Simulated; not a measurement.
## Au: one structure

A model phase of Au is cubic.

Simulated powder pattern, Cu Kα, λ = 1.54184 Å (kinematic, ideal powder, no thermal factors, no anomalous dispersion; the 18 strongest lines at most, above 1 %, up to 2θ = 90°):

```json
[
 {"2θ (°)": "25.02", "I/Imax (%)": "100"},
 {"2θ (°)": "41.43", "I/Imax (%)": "81"},
 {"2θ (°)": "49.01", "I/Imax (%)": "50"},
 {"2θ (°)": "60.03", "I/Imax (%)": "14"},
 {"2θ (°)": "66.07", "I/Imax (%)": "21"},
 {"2θ (°)": "75.56", "I/Imax (%)": "29"},
 {"2θ (°)": "81.06", "I/Imax (%)": "16"}
]
```

Index the lines and give the lattice centring and cell parameters.

With 1/d² = (h² + k² + l²)/a², the values of sin²θ stand in the ratios 3 : 8 : 11 : 16 : 19 : 24 : 27. Centring F, a = b = c = 6.164 Å, α = β = γ = 90.00°. Lines: 25.02° (111), 41.43° (220), 49.01° (311), 60.03° (400), 66.07° (331), 75.56° (422), 81.06° (511)+(333). The structure behind the pattern has space group Fd-3m, origin choice 1 (No. 227); the lines alone need not fix it.

Relaxed structure: PBE, not spin-polarised, no dispersion term. These elements were put into this structure type; it need not be a real phase. Worked out with spglib and pymatgen to 0.01 Å.
